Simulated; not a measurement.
LiTaF₆:
```yaml
crystal:
  lattice:
    - [2.60320, 1.50296, 4.54021]
    - [-2.60320, 1.50296, 4.54021]
    - [0.00000, -3.00592, 4.54021]
  atoms:
    - { symbol: Li, position: [0.50000, 0.50000, 0.50000] }
    - { symbol: Ta, position: [0.00000, 0.00000, 0.00000] }
    - { symbol: F, position: [0.14134, 0.75627, 0.34486] }
    - { symbol: F, position: [0.85866, 0.24373, 0.65514] }
    - { symbol: F, position: [0.75627, 0.34486, 0.14134] }
    - { symbol: F, position: [0.24373, 0.65514, 0.85866] }
    - { symbol: F, position: [0.34486, 0.14134, 0.75627] }
    - { symbol: F, position: [0.65514, 0.85866, 0.24373] }
```

Relaxed with r²SCAN. Special points in fractions of this cell's reciprocal vectors: Γ (0.000, 0.000, 0.000); T (0.500, 0.500, 0.500); H2 (0.760, 0.240, 0.500); H0 (0.500, -0.240, 0.240); L (0.500, 0.000, 0.000); S0 (0.370, -0.370, 0.000); S2 (0.630, 0.000, 0.370); F (0.500, 0.000, 0.500).

**Question.** List the band energies nearest the valence-band maximum at these points for r²SCAN with spin–orbit coupling (plane waves, PAW).

**Answer.** In eV from the valence-band maximum; about four levels below and three above (degenerate sets whole), none deeper than 8.9 eV; points with the same levels are listed once.

| k | below | above |
|---|---|---|
| Γ | -0.02 -0.02 0.00 0.00 | 7.03 7.03 7.03 7.03 |
| T | -0.19 -0.19 -0.17 -0.17 | 7.06 7.06 7.11 7.11 |
| H2 | -0.14 -0.14 -0.12 -0.12 | 7.03 7.03 7.07 7.07 |
| L | -0.18 -0.18 -0.08 -0.08 | 6.97 6.97 7.05 7.05 |
| S0 | -0.20 -0.20 -0.09 -0.09 | 7.02 7.02 7.07 7.07 |
| F | -0.30 -0.30 -0.04 -0.04 | 7.03 7.03 7.09 7.09 |

Space group R-3. The workflow started from a Materials Project entry (that database holds measured and hypothetical structures alike); the Crystallography Open Database copy checked does not list it. Li and Ta sit on separate, ordered sites. Whether it is the stable phase at ambient conditions was not checked. The r²SCAN relaxation kept the symmetry of its start; whether a distortion lowers the energy is not shown. The run is not spin-polarised.

Potentials: the later of the program's two PAW sets.
